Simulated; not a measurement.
Na2Se (anti-fluorite)

```yaml
crystal:
  lattice:
    - [0.00000, 3.38604, 3.38604]
    - [3.38604, 0.00000, 3.38604]
    - [3.38604, 3.38604, 0.00000]
  atoms:
    - { symbol: Na, position: [0.25000, 0.25000, 0.25000] }
    - { symbol: Na, position: [0.75000, 0.75000, 0.75000] }
    - { symbol: Se, position: [0.00000, 0.00000, 0.00000] }
```

The slice is a {100} plane (indices of the conventional cell) through the point (0.250, 0.250, 0.250) (fractional), spanned by u = [100] and v = [0 1 -1] in vectors of this cell: u (4.79 Å) and v (4.79 Å, at 90° to u). It covers one period; positions are fractions (u, v).

These are PBEsol (plane waves to 420 eV, PAW, scalar-relativistic) values and carry that method's errors. k mesh 9×9×9. Inside the PAW spheres the values are not all-electron values, and peaks at nuclei hang on which shells count as valence. Na2Se was relaxed with its symmetry unable to fall.

Question: Sketch the electrostatic potential energy of an electron, from the cell's mean on this plane as a map.

Answer: 
```
v \ u  0.00  0.14  0.29  0.43  0.57  0.71  0.86
-----  ----  ----  ----  ----  ----  ----  ----
0.96      x     x   2.7   4.7   4.7   2.7     x
0.86      x     x   3.1   4.1   4.1   3.1     x
0.75    1.4   2.4   2.9   1.7   1.7   2.9   2.4
0.64    4.1   3.9   1.4     x     x   1.4   3.9
0.54    4.8   4.1  -0.5     x     x  -0.5   4.1
0.43    4.7   4.1   0.0     x     x   0.0   4.1
0.32    3.6   3.6   2.1     x     x   2.1   3.6
0.21   -0.7   1.4   3.1   2.8   2.8   3.1   1.4
0.11      x     x   3.0   4.4   4.4   3.0     x
0.00      x     x   2.7   4.7   4.7   2.7     x
```

Values: electrostatic potential energy of an electron, from the cell's mean, in eV. Points within 1 Å of a nucleus are blanked (x), as the pseudised field means little there. The zero, the cell's mean, hangs on the PAW cores.
